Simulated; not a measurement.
# How far is this TiBr3 from the hull?

Level of theory: DFT PBE, scalar-relativistic, plane waves, PAW. Settings: cutoff 420 eV, Γ-centred meshes spaced at most about 0.3 Å⁻¹, and about 0.25 Å⁻¹ or finer for metals (2π included), Gaussian smearing. Spin is collinear.

Energies over the elements count from the elements' standard structures at the same level, with no fitted energy shifts. The references include crystalline Br.

These are static total energies at zero pressure. Weakly bound directions are ill-defined at this level, which has no dispersion term (P-1), and this can change margins and order among such cells. In such compounds of Ti a zero gap at this level may well be an artefact, since no Hubbard U is applied. The reference form of Br is held partly by dispersion forces, which this level lacks. Another magnetic order may lie lower.

The competitors are the elements and 3 reference phases of this chemical system (from databases or known types: TiBr2, TiBr3, TiBr4), relaxed at the same level; some compounds that the Crystallography Open Database lists (Ti7Br16) aren't among them, so the margin is a lower bound.

The candidate was reached from: Li3Hg type (Fm-3m).

Space group Fm-3m (No. 225). a = 7.134 Å, b = 7.134 Å, c = 7.134 Å, α = 90.00°, β = 90.00°, γ = 90.00°
```json
{"atom": "Ti", "site": "4a", "symmetry": "m-3m", "x": "0.0000", "y": "0.0000", "z": "0.0000"}
{"atom": "Br", "site": "8c", "symmetry": "-43m", "x": "0.2500", "y": "0.7500", "z": "0.7500"}
{"atom": "Br", "site": "4b", "symmetry": "m-3m", "x": "0.5000", "y": "0.0000", "z": "0.0000"}
```

Question: Where does it stand against these competitors?

Answer: Not the lowest form: another structure of the same formula lies lower. Its formation energy is -0.166 eV/atom. The lowest competing phase at this composition is this:

| phase | space group | source | share of atoms | ΔE_f (eV/atom) |
| --- | --- | --- | --- | --- |
| TiBr3 | P-1 (No. 2) | COD | 1.0000 | -1.231 |

The candidate lies 1.07 eV/atom above this phase. Its margin to the true hull is at least that. The candidate matches no cell in the subsets of the Crystallography Open Database and the Materials Project at hand. A phase this far over the hull is unlikely to be made. It has the BiF3 (D0_3) type. It carries parallel moments up to 1.2 μB, with smaller opposite ones on Br.
